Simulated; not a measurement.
PbI$_{2}$ in space group P6_3mc (No. 186; Pb on 2b, I on 2b, I on 2a) is relaxed with plane-wave PAW LDA. What lattice parameters of the conventional cell result?

a = 4.464 Å, c = 13.650 Å.

Give the free coordinates with the occupied sites.

In one choice of origin and axes:

| atom | site | symmetry | x | y | z |
|---|---|---|---|---|---|
| Pb | 2b | 3m. | 0.3333 | 0.6667 | 0.0000 |
| I | 2b | 3m. | 0.3333 | 0.6667 | 0.3633 |
| I | 2a | 3m. | 0.0000 | 0.0000 | 0.1367 |

Is it a metal or does it have a gap at this level?

A gap of 1.92 eV, direct.

The workflow started from a Materials Project entry (that database holds measured and hypothetical structures alike); the Crystallography Open Database files this formula in space group No. 186, but the cells were not matched. It is not the phase usual at ambient conditions (space group No. 164). The cell was relaxed with LDA under the symmetry of its start; whether a distortion lowers the energy is not shown. A crystal of weakly bound layers computed without a dispersion correction: the cell and the soft elastic constants depend strongly on that. Spin–orbit coupling is left out wherever it is not named.

Potentials: the later of the program's two PAW sets.
